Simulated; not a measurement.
Rigid (100) slab of LaP, space group Fm-3m (No. 225):

```
CELL_PARAMETERS angstrom
4.28032 0.00000 0.00000
0.00000 4.28032 0.00000
0.00000 0.00000 23.05329
ATOMIC_POSITIONS crystal
La 0.00000 0.00000 0.36871
P 0.50000 0.50000 0.36871
La 0.50000 0.50000 0.49706
P 0.00000 0.00000 0.49670
La 0.00000 0.00000 0.62434
P 0.50000 0.50000 0.62644
```

Computed with DFT PBE, scalar-relativistic, plane waves, PAW. Cutoff 420 eV; k points 7×7×1 on the computed 7-atom cell (Γ-centred); Gaussian smearing, width 0.10 eV; no spin polarisation. A dipole correction removes the field between periodic images along c.

An adatom of Li is held over the places (i/4, j/4) of the 1×1 surface cell, counted from the highest atom (P), and only its height relaxes; one adatom per 18.3 Å².

(1) Among these places, where is the adatom most and least stable, and how far apart in energy?

The slab is thin and held rigid, with forces of up to 0.9 eV/Å left on its atoms, so relaxing it could reorder the places.

Without spin polarisation weakly bound places lie too high for an open-shell atom.

Spin-orbit coupling is left out, which matters for the bands of heavy elements.

## Answers

(1) Lowest at (i, j) = (0, 0); highest at (2, 2), 0.89 eV above. All energies in eV:

```csv
i,j=0,j=1,j=2,j=3
0,0.00,0.23,0.52,0.23
1,0.23,0.60,0.81,0.60
2,0.52,0.81,0.89,0.81
3,0.23,0.60,0.81,0.60
```

Heights over the highest slab atom in Å:

```
i   j=0   j=1   j=2   j=3
0  2.39  2.31  2.38  2.31
1  2.31  2.71  3.38  2.71
2  2.38  3.38  4.03  3.38
3  2.31  2.71  3.38  2.71
```

Wall-clock times, where recorded: PBE cell relaxation (2 atoms), 7.6 s; PBE relaxation (7 runs, 6 to 7 atoms), 33 to 83 s each. They ran on 2 threads of Arm Neoverse V1. Launch command: `dft run input.yaml --threads 2 --pin off --max-ram 5632MiB --backend cpu --events-out ev --progress --plain --runs-dir out`. This isn't a like-for-like benchmark. The hosts were shared with other jobs. The program was a development build.
